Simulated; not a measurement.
Input:

Input:
```yaml
crystal:
  lattice:
    - [2.7599999504, 0.0, 0.0]
    - [-1.3799999752, 2.3902300715, 0.0]
    - [0.0, 0.0, 4.4574]
  atoms:
    - { symbol: Re, position: [0.3333333333, 0.6666666667, 0.75] }
    - { symbol: Re, position: [0.6666666667, 0.3333333333, 0.25] }
kpoints:
  mp_grid: { grid: [14, 14, 8] }
hamiltonian:
  xc: r2scan
  pseudopotentials: { kind: paw }
scf:
  occupations: { method: gaussian, width: 0.1 }
relax:
  f_tol: 0.02
  max_steps: 150
  cell: {}
output: { eigenvalues: true }
```

Output (shortened):

```
Pseudopotential: Re, paw, valence charge 15
Functional definition: r2SCAN
Crystal: 2 atoms, lattice volume = 29.406 Å³
Basis set: ecut = 500 eV, 713 PW (Γ), exchange–correlation on 96×96×144 points (64 copies of the dense FFT grid, shifted against one another)
Bands: 19, of which v1, the nominal top of the filled ones, is band 15 counted from 1 (14 counted from 0)
Symmetry: 24 space group operations
Space group: P63/mmc (ITA 194), of the structure as read, at distance tolerance 3.1e-5 Å
k-points: 120 of 1568
SCF iter   1: F=—  HF=-21761.592299 eV  |F-HF|=—  |Δ(HF+E_count)|=         —  Δρ=9.58e-3  dr2=1.23e-2  dr2_τ=1.67e-1  ethr=1.77e-3  ⟨swp⟩=5.3  Hψ=10792  notcnv=0
preconditioner: auto → none
SCF iter   2: F=—  HF=-21761.629344 eV  |F-HF|=—  |Δ(HF+E_count)|=   3.70e-2  Δρ=5.74e-3  dr2=3.98e-3  dr2_τ=5.39e-4  ethr=4.08e-5  ⟨swp⟩=2.0  Hψ=4100  notcnv=0
SCF iter   3: F=—  HF=-21761.633211 eV  |F-HF|=—  |Δ(HF+E_count)|=   3.87e-3  Δρ=5.68e-4  dr2=6.14e-5  dr2_τ=2.09e-5  ethr=1.33e-5  ⟨swp⟩=3.0  Hψ=4144  notcnv=0
SCF iter   4: F=—  HF=-21761.633241 eV  |F-HF|=—  |Δ(HF+E_count)|=   3.01e-5  Δρ=1.52e-4  dr2=1.88e-6  dr2_τ=1.38e-6  ethr=2.05e-7  ⟨swp⟩=2.1  Hψ=3845  notcnv=0
SCF iter   5: F=—  HF=-21761.633244 eV  |F-HF|=—  |Δ(HF+E_count)|=   2.53e-6  Δρ=2.48e-5  dr2=1.21e-7  dr2_τ=3.92e-8  ethr=6.27e-9  ⟨swp⟩=2.1  Hψ=3222  notcnv=0
SCF iter   6: F=-21761.633244 eV  HF=-21761.633244 eV  |F-HF|=6.46e-9  |Δ(HF+E_count)|=   1.82e-8  Δρ=6.11e-6  dr2=3.37e-9  dr2_τ=2.06e-9  ethr=3.33e-10  ⟨swp⟩=5.0  Hψ=8760  notcnv=0
SCF 1 converged in 6 iterations: F = -21761.633244 eV  dr2 = 3.37e-9
relax step   1: F+E_penalty+E_count = -21761.63324390 eV  Δ(F+E_penalty+E_count) = +0.000e0 eV  max|allowed force component| = 1.966e-17 eV/Å  Δτ_max = 0.0000 Å  P = -0.093 GPa  Ω = 29.406 Å³  (6 SCF iters, dr2 threshold 1.00e-7 eV, accepted)
Crystal: 2 atoms, lattice volume = 29.372 Å³
iter 1 solved again at ethr=2.07e-6 eV; its pass at ethr=3.10e-3 eV (dr2=6.20e-4 eV) is discarded
SCF iter   1: F=—  HF=-21761.631539 eV  |F-HF|=—  |Δ(HF+E_count)|=         —  Δρ=1.60e-3  dr2=6.05e-4  dr2_τ=3.06e-3  ethr=2.07e-6  ⟨swp⟩=1.4  Hψ=12109  notcnv=0
preconditioner: auto → none
SCF iter   2: F=—  HF=-21761.632918 eV  |F-HF|=—  |Δ(HF+E_count)|=   1.38e-3  Δρ=4.84e-4  dr2=1.88e-5  dr2_τ=1.52e-5  ethr=2.02e-6  ⟨swp⟩=2.0  Hψ=3795  notcnv=0
SCF iter   3: F=—  HF=-21761.632930 eV  |F-HF|=—  |Δ(HF+E_count)|=   1.27e-5  Δρ=2.43e-4  dr2=4.67e-6  dr2_τ=3.36e-7  ethr=6.28e-8  ⟨swp⟩=1.1  Hψ=2286  notcnv=0
SCF iter   4: F=-21761.632934 eV  HF=-21761.632934 eV  |F-HF|=7.65e-9  |Δ(HF+E_count)|=   3.35e-6  Δρ=1.06e-5  dr2=2.74e-8  dr2_τ=1.66e-9  ethr=6.67e-10  ⟨swp⟩=3.3  Hψ=9689  notcnv=0
SCF 2 converged in 4 iterations: F = -21761.632934 eV  dr2 = 2.74e-8
relax step   2: F+E_penalty+E_count = -21761.63293364 eV  Δ(F+E_penalty+E_count) = +3.103e-4 eV  max|allowed force component| = 1.295e-16 eV/Å  Δτ_max = 0.0000 Å  P = +0.355 GPa  Ω = 29.372 Å³  energy of the carried Pulay correction = +8.106e-6 eV  (4 SCF …
Crystal: 2 atoms, lattice volume = 29.401 Å³
iter 1 solved again at ethr=5.23e-7 eV; its pass at ethr=3.10e-3 eV (dr2=1.57e-4 eV) is discarded
SCF iter   1: F=—  HF=-21761.633075 eV  |F-HF|=—  |Δ(HF+E_count)|=         —  Δρ=9.34e-4  dr2=2.05e-4  dr2_τ=1.06e-3  ethr=5.23e-7  ⟨swp⟩=2.9  Hψ=12461  notcnv=0
preconditioner: auto → none
SCF iter   2: F=—  HF=-21761.633562 eV  |F-HF|=—  |Δ(HF+E_count)|=   4.87e-4  Δρ=2.77e-4  dr2=6.16e-6  dr2_τ=5.40e-6  ethr=5.23e-7  ⟨swp⟩=2.0  Hψ=3819  notcnv=0
SCF iter   3: F=—  HF=-21761.633565 eV  |F-HF|=—  |Δ(HF+E_count)|=   3.87e-6  Δρ=1.40e-4  dr2=1.56e-6  dr2_τ=1.12e-7  ethr=2.05e-8  ⟨swp⟩=1.0  Hψ=2281  notcnv=0
SCF iter   4: F=—  HF=-21761.633566 eV  |F-HF|=—  |Δ(HF+E_count)|=   7.76e-7  Δρ=5.92e-6  dr2=8.77e-9  dr2_τ=1.97e-9  ethr=5.19e-9  ⟨swp⟩=2.1  Hψ=3251  notcnv=0
SCF iter   5: F=—  HF=-21761.633566 eV  |F-HF|=—  |Δ(HF+E_count)|=   1.26e-9  Δρ=2.08e-6  dr2=9.55e-10  dr2_τ=2.51e-10  ethr=2.92e-11  ⟨swp⟩=2.1  Hψ=3840  notcnv=0
SCF iter   6: F=-21761.633566 eV  HF=-21761.633566 eV  |F-HF|=7.28e-12  |Δ(HF+E_count)|=  3.64e-11  Δρ=3.39e-7  dr2=1.58e-11  dr2_τ=5.42e-12  ethr=1.00e-12  ⟨swp⟩=4.2  Hψ=11475  notcnv=0
SCF 3 converged in 6 iterations: F = -21761.633566 eV  dr2 = 1.58e-11
relax step   3: F+E_penalty+E_count = -21761.63356622 eV  Δ(F+E_penalty+E_count) = -3.223e-4 eV  max|allowed force component| = 7.401e-17 eV/Å  Δτ_max = 0.0000 Å  P = -0.035 GPa  Ω = 29.401 Å³  energy of the carried Pulay correction = +1.233e-6 eV  (6 SCF iters, accepted)
Crystal: 2 atoms, lattice volume = 29.401 Å³
iter 1 solved again at ethr=8.10e-9 eV; its pass at ethr=3.10e-3 eV (dr2=2.43e-6 eV) is discarded
SCF iter   1: F=—  HF=-21761.633564 eV  |F-HF|=—  |Δ(HF+E_count)|=         —  Δρ=5.43e-6  dr2=9.91e-10  dr2_τ=1.12e-8  ethr=8.10e-9  ⟨swp⟩=3.6  Hψ=17747  notcnv=0
preconditioner: auto → none
SCF iter   2: F=—  HF=-21761.633564 eV  |F-HF|=—  |Δ(HF+E_count)|=   5.69e-9  Δρ=2.60e-6  dr2=2.33e-10  dr2_τ=3.22e-10  ethr=3.30e-12  ⟨swp⟩=2.6  Hψ=4125  notcnv=0
SCF iter   3: F=—  HF=-21761.633564 eV  |F-HF|=—  |Δ(HF+E_count)|=  2.15e-10  Δρ=4.14e-7  dr2=3.10e-11  dr2_τ=2.36e-11  ethr=1.00e-12  ⟨swp⟩=3.0  Hψ=4144  notcnv=0
SCF iter   4: F=-21761.633564 eV  HF=-21761.633564 eV  |F-HF|=0.00e0  |Δ(HF+E_count)|=  2.18e-11  Δρ=1.08e-7  dr2=1.89e-12  dr2_τ=8.56e-13  ethr=1.00e-12  ⟨swp⟩=5.8  Hψ=9580  notcnv=0
SCF 4 converged in 4 iterations: F = -21761.633564 eV  dr2 = 1.89e-12
relax step   4: F+E_penalty+E_count = -21761.63356364 eV  Δ(F+E_penalty+E_count) = +2.573e-6 eV  max|allowed force component| = 9.252e-17 eV/Å  Δτ_max = 0.0000 Å  P = -0.035 GPa  Ω = 29.401 Å³  stress off target by 4.07e-2 GPa  SCF on the basis re-selected at …
basis re-selected at this cell: Δ(F+E_penalty+E_count) = +2.573e-6 eV, ΔP =  0.000 GPa vs the last step
the relaxation is at rest under the 24 symmetry operations that the run kept from its start: a minimum is not shown …
SCF converged after 4 iterations
Stability not checked: this state was not tested for a lower state beside it, because too few of the mixer's solves of this state at the end of the SCF gave a …
Free energy (F): -21761.633564 eV
Harris-Foulkes:  -21761.633564 eV  (|F-HF|=0.00e0)
Internal energy: -21761.626768 eV  (E = F + TS)
E sigma→0 (E₀):  -21761.630166 eV
Entropy (-TS):   -0.006795 eV (-3.398 meV/atom)
Fermi energy:    23.798166 eV
--- Per-component energies (eV) ---
  E_band       = -173.822307
  E_kinetic    = 1083.863303
  E_local      = -1515.610870  (includes V_loc(G=0)·N_el)
  E_nonlocal   = 98.561129
  E_hartree    = 544.697544
  E_xc         = -774.074434
  E_vxc        = -681.735006  (∫ρ·V_xc dr)
  E_paw        = -17378.315811  (= ΣΔE_a)
  E_vpaw       = -283.875393  (= ΣTr[D̂ρ^β])
  E_aug_tail   = -0.000068  (compensation charges beyond the density's cutoff)
  E_vtau       = 35.579454  (kinetic-family band-sum trace: ∫τ·v_τ [+ j·A + Jᵃ·Aᵃ] dr)
  E_ewald      = -3819.805821
  E_core_change = -0.941741  (= ΣΔE_core)
  E_smearing   = -0.006795  (= −TS)
  E_closure    = 0.000000  (closes the sum)
  Σ components = -21761.633564   (vs F -21761.633564, Δ=0.00e0)
  [band-id]    e_kinetic+e_local+e_nonlocal+2·e_hartree+e_vxc+e_vpaw+e_augmentation_tail+e_vtau = -173.822362   (vs E_band -173.822307, Δ=-5.43e-5)
--- Forces (eV/Å), atoms counted from 1 ---
  atom   1  Re     0.00000000     0.00000000     0.00000000
  atom   2  Re     0.00000000     0.00000000     0.00000000
  max |Σ_I F_I| component: 3.70e-17 eV/Å
--- Stress (GPa, compression-positive) ---
       -0.031671       0.000000       0.000000
        0.000000      -0.031671       0.000000
        0.000000       0.000000      -0.040748
  P = ⅓ Tr σ = -0.0347 GPa (-0.347 kbar)
--- Band table (eV; the first three rows and the last of 120) ---
  k-point 0: bands = ["-57.9140", "-57.7771", "-19.8477", "-18.7056", "-18.7056", "-18.5220", "-18.5220", "-18.5131", "13.4689", "16.8754", "22.1453", "22.2129", "22.2129", "23.0699", "23.0699", "24.0822", "24.0822", "24.3028", "27.3688"]
  k-point 1: bands = ["-57.9088", "-57.7824", "-19.8002", "-18.6987", "-18.6987", "-18.5676", "-18.5290", "-18.5290", "13.6650", "16.8842", "22.0287", "22.1232", "22.1232", "22.9513", "22.9513", "23.7777", "24.3487", "24.3487", "27.3863"]
  k-point 2: bands = ["-57.8941", "-57.7973", "-19.6636", "-18.7210", "-18.6789", "-18.6789", "-18.5491", "-18.5491", "14.2238", "16.8492", "21.7308", "21.9905", "21.9905", "22.6611", "22.6638", "22.6638", "24.9867", "24.9867", "27.3428"]
  k-point 119: bands = ["-57.7506", "-57.7506", "-19.5887", "-19.5887", "-19.2717", "-19.2717", "-18.7532", "-18.7532", "18.9039", "18.9039", "20.0408", "20.0408", "21.5087", "21.5087", "23.9325", "23.9325", "27.4156", "27.4156", "33.3436"]
--- Relaxed structure (3 steps of the walk, 2 accepted, 1 SCFs on fresh bases) ---
  F+E_penalty+E_count = -21761.63356364 eV   max|allowed force component| = 9.252e-17 eV/Å   (the final SCF, on the basis selected at the relaxed cell)
  cell:  # Å, volume = 29.4009 Å³
    - [2.7567999247604837, 0.0, 0.0]
    - [-1.3783999623802419, 2.387458767993608, 0.0]
    - [0.0, 0.0, 4.467038203954298]
  atoms:
    - { symbol: Re, position: [0.33333333333333326, 0.6666666666666665, 0.75] }
    - { symbol: Re, position: [0.6666666666666666, 0.33333333333333326, 0.25] }
```

Cost: around 30 core-seconds (rough) on shared cores.

Space group P6_3/mmc (hcp (Mg type)). The r²SCAN relaxation kept the symmetry of its start. No spin polarisation was allowed. Scalar-relativistic: spin–orbit coupling is off unless named, which matters more the heavier the elements.

Potentials: the later of the program's two PAW sets.

The program is a plane-wave DFT code.
